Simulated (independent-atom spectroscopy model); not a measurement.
**X-ray reflectivity of ZrN / GaAs**

Model calculation of the specular X-ray reflectivity by Parratt recursion with Névot-Croce roughness and Henke factors; no beam divergence or background; θ is the grazing angle of incidence, not 2θ. Photon energy 8047.8 eV; layers from the top.

```
layer  density (g/cm³)  thickness (nm)  roughness of its top (nm)
  ZrN             6.15             9.8                       0.41
 GaAs             5.32       substrate                       0.77
```

(θ (°), log₁₀ R): (0.100, -0.01), (0.150, -0.02), (0.200, -0.03), (0.250, -0.05), (0.300, -0.10), (0.350, -0.50), (0.400, -0.87), (0.450, -1.27), (0.500, -1.69), (0.550, -2.04), (0.600, -2.21), (0.650, -2.27), (0.700, -2.33), (0.750, -2.44), (0.800, -2.59), (0.850, -2.79), (0.900, -3.00), (0.950, -3.17), (1.000, -3.26), (1.050, -3.30), (1.100, -3.34), (1.150, -3.39), (1.200, -3.49), (1.250, -3.61), (1.300, -3.75), (1.350, -3.89), (1.400, -3.99), (1.450, -4.05), (1.500, -4.09), (1.550, -4.14), (1.600, -4.20), (1.650, -4.28), (1.700, -4.38), (1.750, -4.49), (1.800, -4.59), (1.850, -4.67), (1.900, -4.73), (1.950, -4.78), (2.000, -4.84), (2.050, -4.90)

The reflectivity stays below one half from 0.35° on. Away from its ends the grid shows no minima deeper than 0.02 in log₁₀ R, and log₁₀ R is -4.9 at 2.05°.
